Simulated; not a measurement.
**SrHC, settings compared**

Input:

```yaml
crystal:
  lattice:
    - [3.6745676, 0.00110949, 0.00139874]
    - [0.00110949, 3.59942476, 0.02321937]
    - [0.00270444, 0.04488828, 7.07326892]
  atoms:
    - { symbol: Sr, position: [0.995748, 0.503035, 0.198641] }
    - { symbol: Sr, position: [0.490021, 0.000734, 0.800906] }
    - { symbol: H, position: [0.009237, 0.991153, 0.993105] }
    - { symbol: H, position: [0.499374, 0.496883, 0.005419] }
    - { symbol: C, position: [0.00163, 0.501881, 0.700387] }
    - { symbol: C, position: [0.502867, 0.009498, 0.298554] }
kpoints:
  mp_grid: { grid: [5, 5, 3], shift: [0.5, 0.5, 0.0] }
magnetization:
  spin_polarized: false
scf:
  occupations: { method: cold, width: 0.1548 }
hamiltonian:
  pseudopotentials: { kind: paw }
  xc: r2scan
basis:
  ecutwfc: 500
output:
  forces: true
  stress: true
  eigenvalues: true
```

Launch command:

```bash
dft run input.yaml --threads 1 --pin off --max-ram 2560MiB --backend cpu --events-out ev --progress --plain --runs-dir out
```

Origin of the cell: a known structure type with other elements, at an estimated volume, so it need not be a known compound.

Output of this run (shortened):

```
Pseudopotentials: kind: paw
Pseudopotential: Sr, paw, valence charge 10, recommended cutoff 500 eV (meta_gga), Sr.paw
Pseudopotential: H, paw, valence charge 1, recommended cutoff 500 eV (meta_gga), H.paw
Pseudopotential: C, paw, valence charge 4, recommended cutoff 500 eV (meta_gga), C.paw
Functional definition: r2SCAN
  exchange = r2scan_x(k0 = k0, k1 = k1, a1 = a1)
  correlation = r2scan_c
Crystal: 6 atoms, lattice volume = 93.550 Å³
Basis set: ecut = 500 eV, 2397 PW (Γ), exchange–correlation on 108×108×216 points (64 copies of the dense FFT grid, shifted against one another)
Bands: 21, of which v1, the nominal top of the filled ones, is band 15 counted from 1 (14 counted from 0)
Symmetry: 1 space group operations
[… 10 lines left out …]
Initial density: superposition of atomic densities (neutral atoms: chi_scale 0, normalization atom), corrected by the library's trained network
Functional: x = r2scan, c = r2scan; τ floored in thin density (d = 2e-4 eV/Å³)
SCF iter   1: F=—  HF=-7636.595475 eV  Δρ=9.53e-3  dr2=1.48e-1  dr2_τ=3.91e-2
SCF iter   2: F=—  HF=-7636.734112 eV  S|Δr|=    0.00e0  Δρ=4.85e-3  dr2=4.25e-2  dr2_τ=8.69e-4  defer=14
SCF iter   3: F=—  HF=-7636.728485 eV  S|Δr|=    0.00e0  Δρ=3.12e-3  dr2=3.15e-2  dr2_τ=1.12e-3  defer=14
SCF iter   4: F=—  HF=-7636.731125 eV  S|Δr|=    0.00e0  Δρ=5.57e-3  dr2=1.09e-1  dr2_τ=3.79e-3  defer=14  recentre
SCF iter   5: F=—  HF=-7636.728153 eV  S|Δr|=    0.00e0  Δρ=7.14e-4  dr2=1.89e-3  dr2_τ=2.01e-5  defer=14
SCF iter   6: F=—  HF=-7636.727998 eV  S|Δr|=    0.00e0  Δρ=5.29e-4  dr2=3.08e-4  dr2_τ=7.84e-6  defer=14
SCF iter   7: F=—  HF=-7636.728014 eV  S|Δr|=    0.00e0  Δρ=1.49e-4  dr2=6.05e-5  dr2_τ=1.50e-6  defer=14
SCF iter   8: F=—  HF=-7636.728019 eV  S|Δr|=    0.00e0  Δρ=2.68e-5  dr2=1.02e-6  dr2_τ=1.69e-8  defer=14
SCF iter   9: F=-7636.728020 eV  HF=-7636.728020 eV  S|Δr|=    0.00e0  Δρ=7.24e-6  dr2=7.44e-8  dr2_τ=2.35e-9
SCF 1 converged in 9 iterations: F = -7636.728020 eV  dr2 = 7.44e-8
SCF converged after 9 iterations
Stability not checked: this state was not tested for a lower state beside it, because cold or Methfessel-Paxton smearing, or corrected tetrahedra, fill the levels in a way that the test cannot read (fill_not_monotonic; […]
Free energy (F): -7636.728020 eV
Harris-Foulkes:  -7636.728020 eV  (|F-HF|=2.51e-8)
Internal energy: -7636.724622 eV  (E = F + TS)
E sigma→0 (E₀):  -7636.726887 eV
Entropy (-TS):   -0.003397 eV (-0.566 meV/atom)
Fermi energy:    5.620511 eV
--- Per-component energies (eV) ---
  E_band       = -201.641931
  E_kinetic    = 682.948403
  E_local      = -1541.753825  (includes V_loc(G=0)·N_el)
  E_nonlocal   = 462.216179
  E_hartree    = 382.959357
  E_xc         = -435.027877
  E_vxc        = -503.952243  (∫ρ·V_xc dr)
  E_paw        = -5630.941581  (= ΣΔE_a)
  E_vpaw       = -93.571407  (= ΣTr[D̂ρ^β])
  E_aug_tail   = -0.000866  (compensation charges beyond the density's cutoff)
  E_vtau       = 26.554142  (kinetic-family band-sum trace: ∫τ·v_τ [+ j·A + Jᵃ·Aᵃ] dr)
  E_ewald      = -1556.782792
  E_core_change = -0.341620  (= ΣΔE_core)
  E_smearing   = -0.003397  (= −TS)
  Σ components = -7636.728020   (vs F -7636.728020, Δ=0.00e0)
--- Forces (eV/Å), atoms counted from 1 ---
  atom   1  Sr     0.170760    -0.085345     1.307878
  atom   2  Sr     0.467910     0.033949    -1.335203
  atom   3  H     -0.261263     0.185055     0.052864
  atom   4  H     -0.033995    -0.069025    -0.017362
  atom   5  C     -0.197252     0.042631     0.084408
  atom   6  C     -0.146142    -0.107261    -0.092422
  max |Σ_I F_I| component: 1.64e-4 eV/Å
--- Stress (GPa, compression-positive) ---
       12.363388       0.022936      -0.533926
        0.022936      10.014933      -0.591812
       -0.533926      -0.591812      -1.994971
  P = ⅓ Tr σ = 6.7945 GPa (67.945 kbar)
```

The same input was run again with these changes:

1. `kpoints.mp_grid.grid` [5, 5, 3] → [2, 2, 2]; `scf.algorithm` default → density_mixing
2. `hamiltonian.xc` r2scan → pbesol; `kpoints.mp_grid.shift` [0.5, 0.5, 0.0] → [0.5, 0.5, 0.5]; `scf.mixing.algorithm` default → msr1; `scf.mixing.beta` default → 0.7
3. `scf.convergence.dr2_threshold` default → 1.0e-08; `scf.algorithm` default → density_mixing
4. `basis.ecutwfc` 500 → "40 Ry/bohr"; `scf.max_iter` default → 50

```tsv
run	end	SCF iterations	P (GPa)	max force component (eV/Å)	moment (μB)	ΔE(σ→0) (meV/atom)
base	converged	9	6.79	1.335	–	0
1	converged	11	7.42	1.544	–	41.42
2	converged	9	3.72	1.388	–	–
3	converged	11	6.79	1.335	–	0.00
4	input refused	0	–	–	–	–
```

Energies are compared only where functional, datasets, charge and starting cell are the same.

Not properties of the system: run 1 (too coarse or loose: `kpoints.mp_grid.grid` = [2, 2, 2]).

Caveats of the base run: the k mesh is coarse if the cell is a metal; wide smearing.

Time of the base run: 25 s on 1 thread of Arm Neoverse V1 (shared host), peak memory 0.47 GiB, from the program's own first density.
